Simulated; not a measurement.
Fe:
```
CELL_PARAMETERS angstrom
     -1.39274     1.39274     1.39274
      1.39274    -1.39274     1.39274
      1.39274     1.39274    -1.39274
ATOMIC_POSITIONS crystal
  Fe 0.00000 0.00000 0.00000
```
Starting moments (μB, in the order of the atoms Fe): 2.1.

Relaxed with PBEsol. Special points in fractions of this cell's reciprocal vectors: Γ (0.000, 0.000, 0.000); H (0.500, -0.500, 0.500); N (0.000, 0.000, 0.500); P (0.250, 0.250, 0.250).

### Question
List the band energies nearest the Fermi level at these points for PBEsol (plane waves, PAW).

### Answer
In eV from the Fermi level; about four levels below and three above (degenerate sets whole), none deeper than 8.9 eV; … stands for higher levels left out; points with the same levels are listed once.

```csv
k,below,above
Γ ↑,-2.42 -2.42 -2.42 -1.05 -1.05,…
H ↑,-5.20 -5.20,0.23 0.23 0.23
N ↑,-5.28 -3.62 -0.99 -0.84,0.32 0.53 …
P ↑,-3.46 -3.46 -3.46 -0.80 -0.80,…
Γ ↓,-8.67 -0.61 -0.61 -0.61,…
H ↓,-3.49 -3.49,2.31 2.31 2.31
N ↓,-4.05 -2.00,0.55 1.40 1.81
P ↓,-2.13 -2.13 -2.13,1.86 1.86 …
```

Space group Im-3m (bcc (W type)). The PBEsol relaxation kept the symmetry of its start. The final state is ferromagnetic, chosen from 3 collinear starts compared on coarse meshes (ties went to the first, and starts can fall back to one state), not a proven ground state. Textbook magnetic order: ferromagnetic.

Potentials: the earlier of the program's two PAW sets. The files were generated under PBE; for other functionals the program regenerates the frozen cores, and for LDA and PBEsol the local potential too.
